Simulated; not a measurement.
BaSe:
```cif
data_BaSe
_chemical_formula_sum 'Ba1 Se1'
_space_group_name_H-M_alt 'P 1'
_space_group_IT_number 1
_cell_length_a 4.70018
_cell_length_b 4.70018
_cell_length_c 4.70018
_cell_angle_alpha 60.000
_cell_angle_beta 60.000
_cell_angle_gamma 60.000
loop_
_space_group_symop_operation_xyz
  'x, y, z'
loop_
_atom_site_label
_atom_site_type_symbol
_atom_site_fract_x
_atom_site_fract_y
_atom_site_fract_z
_atom_site_occupancy
Ba1 Ba 0.00000 0.00000 0.00000 1
Se1 Se 0.50000 0.50000 0.50000 1
```

Relaxed with r²SCAN. r²SCAN (plane waves, PAW) gives a gap of 2.39 eV.

What gap does HSE06 give on the same cell (PAW)?

2.83 eV, 0.45 eV more. The hybrid was solved on a coarser mesh and at special points; its gap is the smallest among all of these.

| k | v1 r²SCAN | c1 r²SCAN | v1 HSE06 | c1 HSE06 |
|---|---|---|---|---|
| Γ | 0.00 | 3.68 | ? | ? |
| X | -0.21 | 2.39 | -0.24 | 2.83 |
| L | -1.00 | 5.40 | ? | ? |
| W | -0.61 | 4.44 | ? | ? |
| K | -0.61 | 3.49 | ? | ? |

Top valence (v1) and lowest conduction level (c1) in eV from each method's valence maximum (which need not be a listed point): supply the withheld HSE06 values.


- L, v1 HSE06: -1.08
- L, c1 HSE06: 5.82
- K, v1 HSE06: -0.67
- K, c1 HSE06: 3.97
- W, v1 HSE06: -0.68
- W, c1 HSE06: 4.97
- Γ, v1 HSE06: 0.00
- Γ, c1 HSE06: 3.93

Cost on shared cores: the r²SCAN run (SCF on a 7×7×7 mesh, then bands and DOS) very roughly 25 core-seconds, the HSE06 run (SCF on 5×5×5, then a few points) very roughly 120 core-seconds; the tasks are unlike.

Space group Fm-3m (rock salt). The cell was relaxed with r²SCAN under the symmetry of its start; phonons on a q-mesh show no instability. Scalar-relativistic: spin–orbit coupling is off unless named, which matters more the heavier the elements.

Potentials: the later of the program's two PAW sets.
